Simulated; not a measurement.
V2OSTe as a free-standing sheet: computed properties

V₂OSTe:
```yaml
crystal:
  lattice:
    - [3.91070, 0.00000, 0.00000]
    - [0.00000, 3.91070, 0.00000]
    - [0.00000, 0.00000, 33.00000]
  atoms:
    - { symbol: O, position: [0.00000, 0.00000, 0.48799] }
    - { symbol: V, position: [0.50000, 0.00000, 0.49274] }
    - { symbol: V, position: [0.00000, 0.50000, 0.49274] }
    - { symbol: Te, position: [0.50000, 0.50000, 0.55286] }
    - { symbol: S, position: [0.50000, 0.50000, 0.44714] }
```
The run is spin-polarised; directions of the spins, atom by atom: 0 ↑ ↓ 0 0.
The layer is periodic in x and y and isolated along z.

Method: DFT-r²SCAN+D4 with PAW potentials. Lattice and atoms are relaxed at this level; other levels are named.

### Structure

```
Quantity                                    Result
-------------------------------------  -----------
In-plane lattice                       a = 3.911 Å
Distance between the outermost nuclei       3.49 Å
```

### Electronic structure

```
Property                                                                                      Value
-----------------------------------------  --------------------------------------------------------
Electronic character                                                                       metallic
Work function                              5.05 from the lower, 6.05 eV from the higher vacuum level
Step of the vacuum level across the layer                                                   1.00 eV
```

### Magnetism

```
Quantity                    Value
--------------  -----------------
Magnetic order  antiferromagnetic
Net moment       0.00 μB per atom
```

### Charges

```
Quantity                                      Result
-------------  -------------------------------------
Bader charges  O -1.27, V +1.47, Te -0.70, S -0.97 e
```

Space group P4mm (V2Se2O-type). The layer was typed in or built on a layer type; whether it exists free-standing was not checked. The cell was relaxed with r²SCAN+D4 under the symmetry of its start, as lowered by the spin order; whether a distortion lowers the energy is not shown. Magnetic state: antiferromagnetic, chosen from 5 collinear starts compared on coarse meshes (ties went to the first, and starts can fall back to one state), not a proven ground state. Other orbital occupations within this spin state were not tried. No Hubbard U is applied. The compound may be a true metal, but semilocal functionals without U, or a wrong spin order, can also close a gap. Scalar-relativistic: spin–orbit coupling is off unless named, which matters more the heavier the elements.

Potentials: the later of the program's two PAW sets.
